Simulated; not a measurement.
Input file for the program:

Input:
```yaml
crystal:
  lattice:
    - [1.8255343122, -7.172198691, 0.0]
    - [1.8255343122, 7.172198691, 0.0]
    - [0.0, 0.0, 3.63586473]
  atoms:
    - { symbol: Si, position: [0.9447330738, 0.0552669262, 0.75] }
    - { symbol: Si, position: [0.0552669262, 0.9447330738, 0.25] }
    - { symbol: Si, position: [0.2498547148, 0.7501452852, 0.75] }
    - { symbol: Si, position: [0.7501452852, 0.2498547148, 0.25] }
    - { symbol: Hf, position: [0.6047179513, 0.3952820487, 0.75] }
    - { symbol: Hf, position: [0.3952820487, 0.6047179513, 0.25] }
kpoints:
  mp_grid: { grid: [12, 12, 11] }
  band_path:
    path:
      - [[0.0, 0.0, 0.0], [-0.5, 0.5, 0.0], [-0.266196284, 0.733803716, 0.0]]  # Γ-Y-C_0
      - [[0.266196284, 0.266196284, 0.0], [0.0, 0.0, 0.0], [0.0, 0.0, 0.5], [0.266196284, 0.266196284, 0.5]]  # Σ_0-Γ-Z-A_0
      - [[-0.266196284, 0.733803716, 0.5], [-0.5, 0.5, 0.5], [-0.5, 0.5, 0.0]]  # E_0-T-Y
      - [[0.0, 0.0, 0.0], [0.0, 0.5, 0.0], [0.0, 0.5, 0.5], [0.0, 0.0, 0.5], [-0.5, 0.5, 0.5]]  # Γ-S-R-Z-T
    npoints: 10
basis: { xc_grid: 2 }
hamiltonian:
  xc: pbesol
  pseudopotentials: { kind: paw }
scf:
  n_extra_bands: 12
  convergence: { dr2_threshold: 0.0000000001 }
  occupations: { method: gaussian, width: 0.05 }
checkpoint: { write: metal.run }
output:
  forces: true
  stress: true
  eigenvalues: true
  cutoff_correction: 700 eV
  dos:
    e_range: [-15.0, 12.0]
    de: 0.05
    nscf_kmesh: { grid: [18, 18, 17] }
    projected: { site_lists: { cell: [Hf, Si] } }
```

Output (shortened):

```
basis.fft_grid_basis auto: the FFT boxes are laid along the combinations [[1, 1, 0], [0, 1, 0], [0, 0, 1]] of the cell's own vectors, 3.651, 7.401 and 3.636 Å …
Pseudopotential: Si, paw, valence charge 4
Pseudopotential: Hf, paw, valence charge 26
Functional definition: PBEsol
Crystal: 6 atoms, lattice volume = 95.209 Å³
Basis set: ecut = 420 eV, 1861 PW (Γ), FFT grids on a1+a2, a2, a3, exchange–correlation on 50×100×50 points (8 copies of the dense FFT grid, shifted against one another)
Bands: 46, of which v1, the nominal top of the filled ones, is band 34 counted from 1 (33 counted from 0)
Symmetry: 8 space group operations
Space group: Cmcm (ITA 63), of the structure as read, at distance tolerance 4.6e-5 Å
k-points: 258 of 1584
SCF iter   1: F=—  HF=-33686.017421 eV  |F-HF|=—  |Δ(HF+E_count)|=         —  Δρ=4.66e-3  dr2=7.12e-2  ethr=1.77e-3  ⟨swp⟩=5.6  Hψ=44842  notcnv=0  defer=195
preconditioner: auto → Kerker (q_TF=auto, 2.579 Å⁻¹)
SCF iter   2: F=—  HF=-33686.009813 eV  |F-HF|=—  |Δ(HF+E_count)|=   7.61e-3  Δρ=2.71e-3  dr2=2.70e-2  ethr=1.05e-4  ⟨swp⟩=1.1  Hψ=13975  notcnv=0  defer=507
SCF iter   3: F=—  HF=-33686.005816 eV  |F-HF|=—  |Δ(HF+E_count)|=   4.00e-3  Δρ=3.91e-4  dr2=6.01e-4  ethr=3.96e-5  ⟨swp⟩=2.0  Hψ=13965  notcnv=0  defer=507
SCF iter   4: F=—  HF=-33686.005865 eV  |F-HF|=—  |Δ(HF+E_count)|=   4.88e-5  Δρ=3.67e-4  dr2=1.49e-4  ethr=8.84e-7  ⟨swp⟩=2.0  Hψ=19295  notcnv=0  defer=507
SCF iter   5: F=—  HF=-33686.005678 eV  |F-HF|=—  |Δ(HF+E_count)|=   1.87e-4  Δρ=8.69e-5  dr2=2.67e-5  ethr=2.19e-7  ⟨swp⟩=2.0  Hψ=19299  notcnv=0  defer=507
SCF iter   6: F=—  HF=-33686.005672 eV  |F-HF|=—  |Δ(HF+E_count)|=   6.19e-6  Δρ=3.70e-5  dr2=2.04e-6  ethr=3.92e-8  ⟨swp⟩=2.0  Hψ=17164  notcnv=0  defer=507
SCF iter   7: F=—  HF=-33686.005674 eV  |F-HF|=—  |Δ(HF+E_count)|=   1.83e-6  Δρ=1.15e-5  dr2=2.23e-7  ethr=2.99e-9  ⟨swp⟩=2.0  Hψ=19367  notcnv=0  defer=563
SCF iter   8: F=—  HF=-33686.005674 eV  |F-HF|=—  |Δ(HF+E_count)|=   5.66e-8  Δρ=2.89e-6  dr2=7.89e-9  ethr=3.27e-10  ⟨swp⟩=2.0  Hψ=19302  notcnv=0  defer=567
SCF iter  10: F=-33686.005674 eV  HF=-33686.005674 eV  |F-HF|=1.46e-11  |Δ(HF+E_count)|=  8.00e-11  Δρ=1.20e-7  dr2=1.53e-11  ethr=1.00e-12  ⟨swp⟩=9.1  Hψ=50806  notcnv=0
SCF 1 converged in 10 iterations: F = -33686.005674 eV  dr2 = 1.53e-11
NSCF: frozen V_eff on 114 k-points
NSCF: frozen V_eff on 819 k-points
SCF converged after 10 iterations
Free energy (F): -33686.005674 eV
Harris-Foulkes:  -33686.005674 eV  (|F-HF|=1.46e-11)
Internal energy: -33686.004290 eV  (E = F + TS)
E sigma→0 (E₀):  -33686.004982 eV
Entropy (-TS):   -0.001384 eV (-0.231 meV/atom)
Estimated correction to a cutoff of 700 eV: -0.003726 eV
Fermi energy:    15.949361 eV
--- Per-component energies (eV) ---
  E_band       = 15.059223
  E_kinetic    = 1021.871240
  E_local      = -13012.360906  (includes V_loc(G=0)·N_el)
  E_nonlocal   = -2374.567189
  E_hartree    = 6138.833704
  E_xc         = -821.169465
  E_vxc        = -728.841030  (∫ρ·V_xc dr)
  E_paw        = -15609.352282  (= ΣΔE_a)
  E_vpaw       = 2831.289732  (= ΣTr[D̂ρ^β])
  E_aug_tail   = 0.000022  (compensation charges beyond the density's cutoff)
  E_ewald      = -9031.887838
  E_core_change = 2.628426  (= ΣΔE_core)
  E_smearing   = -0.001384  (= −TS)
  E_closure    = 0.000000  (closes the sum)
  Σ components = -33686.005674   (vs F -33686.005674, Δ=0.00e0)
  [band-id]    e_kinetic+e_local+e_nonlocal+2·e_hartree+e_vxc+e_vpaw+e_augmentation_tail = 15.059276   (vs E_band 15.059223, Δ=5.33e-5)
--- Forces (eV/Å), atoms counted from 1 ---
  atom   1  Si     0.00000000     0.00015576     0.00000000
  atom   2  Si     0.00000000    -0.00015576     0.00000000
  atom   3  Si     0.00000000    -0.00023527     0.00000000
  atom   4  Si     0.00000000     0.00023527     0.00000000
  atom   5  Hf     0.00000000    -0.00014830     0.00000000
  atom   6  Hf     0.00000000     0.00014830     0.00000000
  max |Σ_I F_I| component: 2.78e-17 eV/Å
--- Stress (GPa, compression-positive) ---
       -0.003008       0.000000       0.000000
        0.000000       0.000903       0.000000
        0.000000       0.000000      -0.003029
  P = ⅓ Tr σ = -0.0017 GPa (-0.017 kbar)
--- Band table (eV; the first three rows and the last of 258) ---
  k-point 0: bands = ["-45.9275", "-45.9220", "-14.7782", "-14.6797", "-14.6602", "-14.6397", "-14.6354", "-14.6031", "3.0184", "4.0438", "4.0539", "4.0570", "4.0598", "4.0611", "4.0630", "4.0646", "4.0681", "4.0697", "4.0727", "4.0749", "4.0753", "4.0821", …
  k-point 1: bands = ["-45.9271", "-45.9218", "-14.7751", "-14.6783", "-14.6595", "-14.6574", "-14.6297", "-14.6141", "3.1225", "4.0449", "4.0534", "4.0575", "4.0602", "4.0612", "4.0634", "4.0635", "4.0691", "4.0699", "4.0717", "4.0751", "4.0766", "4.0817", …
  k-point 2: bands = ["-45.9260", "-45.9214", "-14.7672", "-14.6893", "-14.6743", "-14.6579", "-14.6422", "-14.6303", "3.4290", "4.0489", "4.0518", "4.0575", "4.0609", "4.0615", "4.0625", "4.0639", "4.0695", "4.0716", "4.0720", "4.0756", "4.0793", "4.0808", …
  k-point 257: bands = ["-45.9218", "-45.9210", "-14.7835", "-14.7832", "-14.6710", "-14.6590", "-14.6585", "-14.6555", "4.0399", "4.0436", "4.0545", "4.0551", "4.0625", "4.0635", "4.0649", "4.0670", "4.0756", "4.0763", "4.0781", "4.0805", "4.0815", "4.0818", …
```

Cost: about 4 core-minutes (a rough figure) on shared cores.

The PBEsol relaxation kept the symmetry of its start. The run is not spin-polarised. Spin–orbit coupling is left out wherever it is not named.

Potentials: the later of the program's two PAW sets.

The program is a plane-wave DFT code.
